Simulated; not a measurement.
Given:

Sn4Au:
```xyz
10
Lattice="3.2755 -5.8166 0.0000 3.2755 5.8166 0.0000 0.0000 0.0000 6.5299" Properties=species:S:1:pos:R:3 pbc="T T T"
Sn     2.2181    -1.5148     5.4446
Sn     4.3329     1.5148     5.4446
Sn     2.2181     1.5148     1.0853
Sn     4.3329    -1.5148     1.0853
Sn     1.0574     1.5148     4.3502
Sn     5.4937    -1.5148     4.3502
Sn     1.0574    -1.5148     2.1796
Sn     5.4937     1.5148     2.1796
Au     0.0000     0.0000     0.0000
Au     3.2755     0.0000     3.2649
```

This is the PBEsol-relaxed structure.

Problem. All from plane-wave PAW PBEsol, unless another level is named. Predict the bulk modulus (Birch–Murnaghan fit).

Solution. 63.1 GPa.

Problem. What about the highest zone-centre frequency?

Solution. 141 cm⁻¹.

Space group Ccce. The workflow started from a Materials Project entry (that database holds measured and hypothetical structures alike); the Crystallography Open Database copy checked does not list it. COD files the formula under space group No. 41. Whether it is the stable phase at ambient conditions was not checked. The cell was relaxed with PBEsol under the symmetry of its start; its stability against distortions is not shown here. As this level gives no gap, phonon frequencies hold no LO–TO term and depend on the k-mesh and smearing (Fermi–Dirac, 0.1 eV here). Scalar-relativistic: spin–orbit coupling is off unless named, which matters more the heavier the elements.

Potentials: the earlier of the program's two PAW sets. The files were generated under PBE; for other functionals the program regenerates the frozen cores, and for LDA and PBEsol the local potential too.
